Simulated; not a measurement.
**ZrNi2: hydrostatic pressure series**

Theory: DFT PBEsol, scalar-relativistic, plane waves, PAW. Run with 420 eV cutoff, 10×10×10 k-mesh, Gaussian smearing of 0.10 eV, no spin polarisation.

The relaxed crystal:

```yaml
crystal:
  lattice:
    - [0.00000, 3.43609, 3.43609]
    - [3.43609, 0.00000, 3.43609]
    - [3.43609, 3.43609, 0.00000]
  atoms:
    - { symbol: Zr, position: [0.50000, 0.50000, 0.50000] }
    - { symbol: Zr, position: [0.75000, 0.75000, 0.75000] }
    - { symbol: Ni, position: [0.12500, 0.12500, 0.12500] }
    - { symbol: Ni, position: [0.62500, 0.12500, 0.12500] }
    - { symbol: Ni, position: [0.12500, 0.12500, 0.62500] }
    - { symbol: Ni, position: [0.12500, 0.62500, 0.12500] }
```

Cell and atoms are relaxed at each pressure within the symmetry of the start, at zero temperature, so transitions that lower the symmetry aren't seen. The k-mesh given is that at zero pressure and may differ at others. a, b and c are the lengths of the cell vectors above. ΔH is E + PV over the energy at zero pressure.

| P (GPa) | V (Å³/atom) | V/V0 | a (Å) | b (Å) | c (Å) | ΔH (eV/atom) |
| --- | --- | --- | --- | --- | --- | --- |
| -2 | 13.67 | 1.011 | 4.877 | 4.877 | 4.877 | -0.170 |
| 0 | 13.52 | 1.000 | 4.859 | 4.859 | 4.859 | 0.000 |
| 2 | 13.38 | 0.990 | 4.842 | 4.842 | 4.842 | 0.168 |
| 5 | 13.18 | 0.974 | 4.818 | 4.818 | 4.818 | 0.417 |
| 10 | 12.88 | 0.953 | 4.781 | 4.781 | 4.781 | 0.823 |
| 20 | 12.37 | 0.915 | 4.717 | 4.717 | 4.717 | 1.610 |
| 40 | 11.59 | 0.857 | 4.616 | 4.616 | 4.616 | 3.103 |

Timing: 7 of the runs behind this (inputs of 6 atoms) took 29 to 60 s of wall time each (median 37 s), on one thread of Arm Neoverse V1 or Intel Xeon Platinum 8259CL (Skylake/Cascade Lake). Of these: PBEsol cell relaxation, 60 s. Launch command: `dft run input.yaml --threads 1 --pin off --max-ram 2560MiB --backend cpu --events-out ev --progress --plain --runs-dir out`. The hosts were shared, so the times are rough. The program was a development build.
